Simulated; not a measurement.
Polymorphs and borrowed structures of TiNF

TiNF was placed in 4 structures, taken from a database of computed structures, borrowed from other compounds or built from prototypes, and relaxed with PBEsol and then r2SCAN+rVV10, symmetry kept. Energies are static, from a final single point; gaps are the least over its mesh and special points. Computed values for non-magnetic cells; some structures come from databases, others from prototypes and may be hypothetical.

| start | ends in | volume (Å³/atom) | energy, r2SCAN+rVV10 (meV/atom) | gap, r2SCAN+rVV10 (eV) | shaken (PBEsol) |
| --- | --- | --- | --- | --- | --- |
| NaBeAs type (No. 194) | P6_3/mmc | 9.24 | 1982 | metal | falls 1823 meV |
| LiBeP type (No. 129) | P4/nmm | 11.39 | 0 | 0.81 | returns (12 atoms) |
| database cell Pmmn (6 atoms) | Pmmn | 11.36 | 22 | 0.93 | returns (12 atoms) |
| CaClF type (No. 129) | P4/nmm | 8.66 | 311 | metal | falls 202 meV |

Energies count from the lowest cell; the last column tells what a randomly displaced small cell does when relaxed without symmetry, which tests only the distortions that fit it.

Of the symmetric cells the lowest is the one started from LiBeP type (No. 129), which ends in P4/nmm (No. 129), 22 meV an atom below the next (database cell Pmmn (6 atoms)). Other structures, not tried here, could lie lower.

The falls are PBEsol's, in meV an atom on the shaken cell's own mesh; a cell that falls isn't a minimum, and its place in the table may change once it distorts.

The cells in order of energy (the first three):
- LiBeP type (No. 129): P4/nmm, 11.39 Å³ an atom. Ti has 1 F at 1.79 Å and 4 N at 2.00 Å and 4 Ti at 2.98 Å; N has 4 Ti at 2.00 Å; F has 1 Ti at 1.79 Å.
- database cell Pmmn (6 atoms): Pmmn, 11.36 Å³ an atom. Ti has 4 N at 1.99 Å and 2 F at 2.02 Å and 6 Ti at 2.97–3.05 Å; N has 4 Ti at 1.99 Å; F has 2 Ti at 2.02 Å.
- CaClF type (No. 129): P4/nmm, 8.66 Å³ an atom. Around Ti lie 5 N at 1.98–2.21 Å and 4 F at 2.18 Å and 4 Ti at 3.05 Å; around N lie 5 Ti at 1.98–2.21 Å; around F lie 4 F at 2.16 Å and 4 Ti at 2.18 Å.

The lowest symmetric cell:
```
Ti N F
1.0
     3.76351    0.00000    0.00000
     0.00000    3.76351    0.00000
     0.00000    0.00000    4.82365
Ti N F
2 2 2
Direct
  0.50000 0.00000 0.13915
  0.00000 0.50000 0.86085
  0.50000 0.50000 0.00000
  0.00000 0.00000 0.00000
  0.50000 0.00000 0.51040
  0.00000 0.50000 0.48960
```

Wall time of the runs: r2SCAN+rVV10 single point (4 runs, 6 atoms), 9.7 to 20 s each on 2 threads; r2SCAN+rVV10 relaxation (4 runs, 6 atoms), 23 to 63 s each on 2 threads; PBEsol relaxation (8 runs, 6 to 12 atoms), 15 s to 2.3 min each on 2 threads, plus one NVIDIA H100 GPU for 4 of the runs. They ran on 2 threads of AMD EPYC 7R13 (Zen 3), plus one NVIDIA H100 GPU for 4 of the runs. Each time covers all that its run computed. The hosts were shared, so the times are rough. The program was a development build.
